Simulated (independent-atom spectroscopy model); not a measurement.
**X-ray reflectivity of Nb₂O₅ / V / ZrN / Si**

Model calculation of the specular X-ray reflectivity by Parratt recursion with Névot-Croce roughness and Henke factors; no beam divergence or background; θ is the grazing angle of incidence, not 2θ. Photon energy 8047.8 eV; layers from the top.

| layer | density (g/cm³) | thickness (nm) | roughness of its top (nm) |
| --- | --- | --- | --- |
| Nb₂O₅ | 4.19 | 35.4 | 0.18 |
| V | 5.47 | 22.7 | 0.53 |
| ZrN | 6.5 | 45.4 | 0.93 |
| Si | 2.33 | substrate | 0.52 |

```csv
θ (°),log₁₀ R
0.06,-0.01
0.07,-0.01
0.08,-0.01
0.09,-0.01
0.1,-0.01
0.11,-0.02
0.12,-0.02
0.13,-0.02
0.14,-0.02
0.15,-0.02
0.16,-0.02
0.17,-0.03
0.18,-0.03
0.19,-0.03
0.2,-0.04
0.21,-0.04
0.22,-0.04
0.23,-0.05
0.24,-0.06
0.25,-0.07
0.26,-0.08
0.27,-0.10
0.28,-0.16
0.29,-0.32
0.3,-1.06
0.31,-0.51
0.32,-0.48
0.33,-0.87
0.34,-1.29
0.35,-1.74
0.36,-1.33
0.37,-1.03
0.38,-0.95
0.39,-1.32
0.4,-1.39
0.41,-1.89
0.42,-1.76
0.43,-1.67
0.44,-2.31
0.45,-1.71
0.46,-1.66
0.47,-1.84
0.48,-1.54
0.49,-1.56
0.5,-2.15
0.51,-2.43
0.52,-2.15
0.53,-2.68
0.54,-2.26
0.55,-1.89
```

The reflectivity stays below one half from 0.29° on. Away from its ends the grid shows 7 minima deeper than 0.02 in log₁₀ R, and log₁₀ R is -1.9 at 0.55°.
